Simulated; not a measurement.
A run. Input:

Input:
```yaml
crystal:
  lattice:
    - [5.042269171, 0.0, 0.0]
    - [0.0, 8.673220608, 0.0]
    - [0.0, 0.0, 9.2852593807]
  atoms:
    - { symbol: Ga, position: [0.6784751089, 0.1517438484, 0.2069457025] }
    - { symbol: Ga, position: [0.3215248911, 0.8482561516, 0.7069457025] }
    - { symbol: Ga, position: [0.8215248911, 0.6517438484, 0.7069457025] }
    - { symbol: Ga, position: [0.1784751089, 0.3482561516, 0.2069457025] }
    - { symbol: Ga, position: [0.6876143029, 0.8383582661, 0.0176365921] }
    - { symbol: Ga, position: [0.3123856971, 0.1616417339, 0.5176365921] }
    - { symbol: Ga, position: [0.8123856971, 0.3383582661, 0.5176365921] }
    - { symbol: Ga, position: [0.1876143029, 0.6616417339, 0.0176365921] }
    - { symbol: Ga, position: [0.1788823405, 0.0320415173, 0.0045733682] }
    - { symbol: Ga, position: [0.8211176595, 0.9679584827, 0.5045733682] }
    - { symbol: Ga, position: [0.3211176595, 0.5320415173, 0.5045733682] }
    - { symbol: Ga, position: [0.6788823405, 0.4679584827, 0.0045733682] }
    - { symbol: Ga, position: [0.692385051, 0.150690842, 0.7952890199] }
    - { symbol: Ga, position: [0.307614949, 0.849309158, 0.2952890199] }
    - { symbol: Ga, position: [0.807614949, 0.650690842, 0.2952890199] }
    - { symbol: Ga, position: [0.192385051, 0.349309158, 0.7952890199] }
    - { symbol: O, position: [0.9778371921, 0.5118681557, 0.1415684455] }
    - { symbol: O, position: [0.0221628079, 0.4881318443, 0.6415684455] }
    - { symbol: O, position: [0.5221628079, 0.0118681557, 0.6415684455] }
    - { symbol: O, position: [0.4778371921, 0.9881318443, 0.1415684455] }
    - { symbol: O, position: [0.3465019653, 0.840869758, 0.9064547722] }
    - { symbol: O, position: [0.6534980347, 0.159130242, 0.4064547722] }
    - { symbol: O, position: [0.1534980347, 0.340869758, 0.4064547722] }
    - { symbol: O, position: [0.8465019653, 0.659130242, 0.9064547722] }
    - { symbol: O, position: [0.0270506791, 0.8246451393, 0.1352135157] }
    - { symbol: O, position: [0.9729493209, 0.1753548607, 0.6352135157] }
    - { symbol: O, position: [0.4729493209, 0.3246451393, 0.6352135157] }
    - { symbol: O, position: [0.5270506791, 0.6753548607, 0.1352135157] }
    - { symbol: O, position: [0.4790297192, 0.6674965224, 0.6467774199] }
    - { symbol: O, position: [0.5209702808, 0.3325034776, 0.1467774199] }
    - { symbol: O, position: [0.0209702808, 0.1674965224, 0.1467774199] }
    - { symbol: O, position: [0.9790297192, 0.8325034776, 0.6467774199] }
    - { symbol: O, position: [0.3494360983, 0.1708462643, 0.8796758856] }
    - { symbol: O, position: [0.6505639017, 0.8291537357, 0.3796758856] }
    - { symbol: O, position: [0.1505639017, 0.6708462643, 0.3796758856] }
    - { symbol: O, position: [0.8494360983, 0.3291537357, 0.8796758856] }
    - { symbol: O, position: [0.6507726301, 0.4981376259, 0.4120652784] }
    - { symbol: O, position: [0.3492273699, 0.5018623741, 0.9120652784] }
    - { symbol: O, position: [0.8492273699, 0.9981376259, 0.9120652784] }
    - { symbol: O, position: [0.1507726301, 0.0018623741, 0.4120652784] }
kpoints:
  mp_grid: { grid: [6, 4, 3] }
  band_path:
    path:
      - [[0.0, 0.0, 0.0], [0.5, 0.0, 0.0], [0.5, 0.5, 0.0], [0.0, 0.5, 0.0], [0.0, 0.0, 0.0], [0.0, 0.0, 0.5], [0.5, 0.0, 0.5], [0.5, 0.5, 0.5], [0.0, 0.5, 0.5], [0.0, 0.0, 0.5]]  # Γ-X-S-Y-Γ-Z-U-R-T-Z
      - [[0.5, 0.0, 0.0], [0.5, 0.0, 0.5]]  # X-U
      - [[0.0, 0.5, 0.0], [0.0, 0.5, 0.5]]  # Y-T
      - [[0.5, 0.5, 0.0], [0.5, 0.5, 0.5]]  # S-R
      - [VBM, CBM]
    npoints: 5
hamiltonian:
  xc: r2scan
  pseudopotentials: { kind: paw }
scf:
  n_extra_bands: 40
  convergence: { dr2_threshold: 0.0000000001 }
  occupations: { method: fixed }
checkpoint: { write: static.run }
output:
  forces: true
  stress: true
  eigenvalues: true
  cutoff_correction: 700 eV
  dos:
    e_range: [-15.0, 12.0]
    de: 0.05
    nscf_kmesh: { grid: [8, 5, 5] }
    projected: { site_lists: { cell: [Ga, O] } }
```

Output (shortened):

```
Pseudopotential: Ga, paw, valence charge 13
Pseudopotential: O, paw, valence charge 6
Functional definition: r2SCAN
Crystal: 40 atoms, lattice volume = 406.070 Å³
Basis set: ecut = 500 eV, 10297 PW (Γ), exchange–correlation on 160×256×288 points (64 copies of the dense FFT grid, shifted against one another)
Bands: 216, of which v1, the nominal top of the filled ones, is band 176 counted from 1 (175 counted from 0)
Symmetry: 4 space group operations
Space group: Pna21 (ITA 33), of the structure as read, at distance tolerance 7.4e-5 Å
k-points: 24 of 72 (time reversal used)
SCF iter   1: F=—  HF=-74310.033843 eV  |F-HF|=—  |Δ(HF+E_count)|=         —  Δρ=1.42e-2  dr2=3.71e-1  dr2_τ=1.59e0  ethr=1.77e-3  ⟨swp⟩=4.8  Hψ=16115  notcnv=0  defer=906
preconditioner: auto → Resta (q_TF=auto, 2.664 Å⁻¹)
SCF iter   2: F=—  HF=-74310.737672 eV  |F-HF|=—  |Δ(HF+E_count)|=   7.04e-1  Δρ=7.08e-3  dr2=1.13e-1  dr2_τ=4.29e-3  ethr=1.05e-4  ⟨swp⟩=2.5  Hψ=10273  notcnv=0  defer=910
SCF iter   3: F=—  HF=-74310.735625 eV  |F-HF|=—  |Δ(HF+E_count)|=   2.05e-3  Δρ=3.61e-3  dr2=1.82e-2  dr2_τ=2.19e-3  ethr=3.21e-5  ⟨swp⟩=3.0  Hψ=8600  notcnv=0  defer=911
SCF iter   4: F=—  HF=-74310.733357 eV  |F-HF|=—  |Δ(HF+E_count)|=   2.27e-3  Δρ=5.39e-4  dr2=7.69e-4  dr2_τ=2.38e-4  ethr=5.17e-6  ⟨swp⟩=2.0  Hψ=8076  notcnv=0  defer=912
SCF iter   5: F=—  HF=-74310.733599 eV  |F-HF|=—  |Δ(HF+E_count)|=   2.42e-4  Δρ=1.60e-4  dr2=5.67e-5  dr2_τ=7.31e-6  ethr=2.19e-7  ⟨swp⟩=2.2  Hψ=8620  notcnv=0  defer=817
SCF iter   6: F=—  HF=-74310.733655 eV  |F-HF|=—  |Δ(HF+E_count)|=   5.62e-5  Δρ=4.86e-5  dr2=7.50e-6  dr2_τ=1.04e-6  ethr=1.61e-8  ⟨swp⟩=2.0  Hψ=8604  notcnv=0  defer=804
SCF iter   7: F=—  HF=-74310.733860 eV  |F-HF|=—  |Δ(HF+E_count)|=   2.05e-4  Δρ=1.40e-5  dr2=7.22e-7  dr2_τ=6.28e-8  ethr=2.13e-9  ⟨swp⟩=2.0  Hψ=8834  notcnv=0  defer=804
SCF iter   8: F=—  HF=-74310.733860 eV  |F-HF|=—  |Δ(HF+E_count)|=   3.65e-7  Δρ=4.65e-6  dr2=9.18e-8  dr2_τ=6.01e-9  ethr=2.05e-10  ⟨swp⟩=2.0  Hψ=8219  notcnv=0  defer=804
SCF iter  12: F=-74310.733860 eV  HF=-74310.733860 eV  |F-HF|=1.46e-11  |Δ(HF+E_count)|=  1.89e-10  Δρ=9.26e-8  dr2=3.03e-11  dr2_τ=2.18e-12  ethr=1.00e-12  ⟨swp⟩=12.6  Hψ=28053  notcnv=0
SCF 1 converged in 12 iterations: F = -74310.733860 eV  dr2 = 3.03e-11
NSCF: frozen V_eff on 64 k-points
NSCF: frozen V_eff on 64 k-points
NSCF: frozen V_eff on 64 k-points
NSCF: frozen V_eff on 64 k-points
NSCF: frozen V_eff on 4 k-points
NSCF: frozen V_eff on 9 k-points
NSCF: frozen V_eff on 14 k-points
NSCF: frozen V_eff on 7 k-points
NSCF: frozen V_eff on 14 k-points
NSCF: frozen V_eff on 10 k-points
NSCF: frozen V_eff on 11 k-points
NSCF: frozen V_eff on 3 k-points
NSCF: frozen V_eff on 70 k-points
NSCF: frozen V_eff on 45 k-points
SCF converged after 12 iterations
Free energy (F): -74310.733860 eV
Harris-Foulkes:  -74310.733860 eV  (|F-HF|=1.46e-11)
Internal energy: -74310.733860 eV  (E = F + TS)
E sigma→0 (E₀):  -74310.733860 eV
Estimated correction to a cutoff of 700 eV: -0.117259 eV
Fermi energy:    8.187888 eV
--- Per-component energies (eV) ---
  E_band       = -465.312510
  E_kinetic    = 6103.667621
  E_local      = -35644.580721  (includes V_loc(G=0)·N_el)
  E_nonlocal   = 8123.010232
  E_hartree    = 16091.030496
  E_xc         = -2736.654214
  E_vxc        = -3452.955374  (∫ρ·V_xc dr)
  E_paw        = -36075.939046  (= ΣΔE_a)
  E_vpaw       = -7982.455185  (= ΣTr[D̂ρ^β])
  E_aug_tail   = 0.024162  (compensation charges beyond the density's cutoff)
  E_vtau       = 205.915817  (kinetic-family band-sum trace: ∫τ·v_τ [+ j·A + Jᵃ·Aᵃ] dr)
  E_ewald      = -30160.076690
  E_core_change = -11.215700  (= ΣΔE_core)
  E_smearing   =  0.000000  (= −TS)
  E_closure    = 0.000000  (closes the sum)
  Σ components = -74310.733860   (vs F -74310.733860, Δ=0.00e0)
  [band-id]    e_kinetic+e_local+e_nonlocal+2·e_hartree+e_vxc+e_vpaw+e_augmentation_tail+e_vtau = -465.312456   (vs E_band -465.312510, Δ=5.35e-5)
--- Forces (eV/Å), atoms counted from 1 ---
  atom   1  Ga    -0.00072086    -0.00027902     0.00021466
  atom   2  Ga     0.00072086     0.00027902     0.00021466
  atom   3  Ga     0.00072086    -0.00027902     0.00021466
  atom   4  Ga    -0.00072086     0.00027902     0.00021466
  atom   5  Ga     0.00042123    -0.00098346    -0.00018579
  atom   6  Ga    -0.00042123     0.00098346    -0.00018579
  atom   7  Ga    -0.00042123    -0.00098346    -0.00018579
  atom   8  Ga     0.00042123     0.00098346    -0.00018579
  atom   9  Ga    -0.00055699    -0.00178703    -0.00024180
  atom  10  Ga     0.00055699     0.00178703    -0.00024180
  atom  11  Ga     0.00055699    -0.00178703    -0.00024180
  atom  12  Ga    -0.00055699     0.00178703    -0.00024180
  atom  13  Ga     0.00104869     0.00047955    -0.00031520
  atom  14  Ga    -0.00104869    -0.00047955    -0.00031520
  atom  15  Ga    -0.00104869     0.00047955    -0.00031520
  atom  16  Ga     0.00104869    -0.00047955    -0.00031520
  atom  17  O      0.00016896    -0.00006668     0.00054033
  atom  18  O     -0.00016896     0.00006668     0.00054033
  atom  19  O     -0.00016896    -0.00006668     0.00054033
  atom  20  O      0.00016896     0.00006668     0.00054033
  atom  21  O     -0.00169081     0.00014922     0.00003220
  atom  22  O      0.00169081    -0.00014922     0.00003220
  atom  23  O      0.00169081     0.00014922     0.00003220
  atom  24  O     -0.00169081    -0.00014922     0.00003220
  atom  25  O      0.00112574     0.00041835     0.00069896
  atom  26  O     -0.00112574    -0.00041835     0.00069896
  atom  27  O     -0.00112574     0.00041835     0.00069896
  atom  28  O      0.00112574    -0.00041835     0.00069896
  atom  29  O     -0.00030223     0.00062884     0.00000021
  atom  30  O      0.00030223    -0.00062884     0.00000021
  atom  31  O      0.00030223     0.00062884     0.00000021
  atom  32  O     -0.00030223    -0.00062884     0.00000021
  atom  33  O     -0.00056336     0.00094427    -0.00041078
  atom  34  O      0.00056336    -0.00094427    -0.00041078
  atom  35  O      0.00056336     0.00094427    -0.00041078
  atom  36  O     -0.00056336    -0.00094427    -0.00041078
  atom  37  O     -0.00047431     0.00084895    -0.00032334
  atom  38  O      0.00047431    -0.00084895    -0.00032334
  atom  39  O      0.00047431     0.00084895    -0.00032334
  atom  40  O     -0.00047431    -0.00084895    -0.00032334
  max |Σ_I F_I| component: 3.78e-5 eV/Å
--- Stress (GPa, compression-positive) ---
        0.001816       0.000000       0.000000
        0.000000      -0.007050       0.000000
        0.000000       0.000000      -0.004618
  P = ⅓ Tr σ = -0.0033 GPa (-0.033 kbar)
--- Band table (eV; the first three rows and the last of 24) ---
  k-point 0: bands = ["-11.8064", "-11.4036", "-11.0979", "-11.0176", "-10.8992", "-10.6800", "-10.6035", "-10.5189", "-10.4862", "-10.4239", "-10.3773", "-10.3673", "-10.1817", "-10.1691", "-10.0102", "-9.9366", "-9.9116", "-9.7670", "-9.6746", "-9.6463", …
  k-point 1: bands = ["-11.7328", "-11.5451", "-11.0578", "-10.9617", "-10.9273", "-10.7787", "-10.5266", "-10.4760", "-10.4624", "-10.4298", "-10.3819", "-10.3789", "-10.1744", "-10.1682", "-9.9845", "-9.9353", "-9.9135", "-9.8305", "-9.6655", "-9.6415", …
  k-point 2: bands = ["-11.7557", "-11.4515", "-11.2027", "-11.0029", "-10.8639", "-10.6124", "-10.5796", "-10.5640", "-10.4489", "-10.4266", "-10.3779", "-10.3700", "-10.1965", "-10.1869", "-9.9984", "-9.9550", "-9.8770", "-9.7745", "-9.6655", "-9.6405", …
  k-point 23: bands = ["-11.1688", "-11.1666", "-11.0890", "-11.0772", "-10.8035", "-10.7474", "-10.7127", "-10.6745", "-10.4817", "-10.4543", "-10.4242", "-10.4137", "-10.1519", "-10.1429", "-10.1039", "-10.0677", "-9.9187", "-9.8752", "-9.8036", "-9.7770", …
```

Cost: around 60 core-minutes (rough) on shared cores.

Space group Pna2_1. The start of the workflow was typed in or built on a structure type; neither database checked (COD, Materials Project) lists it. It is not the phase usual at ambient conditions (β-Ga₂O₃, space group No. 12). The r²SCAN relaxation kept the symmetry of its start; its stability against distortions is not shown here. Scalar-relativistic: spin–orbit coupling is off unless named, which matters more the heavier the elements.

Potentials: the later of the program's two PAW sets.

The program is a plane-wave DFT code.
